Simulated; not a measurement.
A starting guess for Ca:

```yaml
crystal:
  lattice:
    - [0.00000, 2.79000, 2.79000]
    - [2.79000, 0.00000, 2.79000]
    - [2.79000, 2.79000, 0.00000]
  atoms:
    - { symbol: Ca, position: [0.00000, 0.00000, 0.00000] }
```

Question: What pressure does r²SCAN in a plane-wave PAW code find here?

Answer: -0.1 GPa.

Question: Cell and atoms are relaxed under the start's symmetry. What changes?

Answer: The volume shrinks by 0.8 % and the energy changes by 0 meV/atom; space group Fm-3m. Structure at the end of this first relaxation, on a coarse k-mesh:
```yaml
crystal:
  lattice:
    - [0.00000, 2.78241, 2.78241]
    - [2.78241, 0.00000, 2.78241]
    - [2.78241, 2.78241, 0.00000]
  atoms:
    - { symbol: Ca, position: [0.00000, 0.00000, 0.00000] }
```

Symmetry was held in the r²SCAN relaxation.

Potentials: the earlier of the program's two PAW sets. The files were generated under PBE; for other functionals the program regenerates the frozen cores, and for LDA and PBEsol the local potential too.
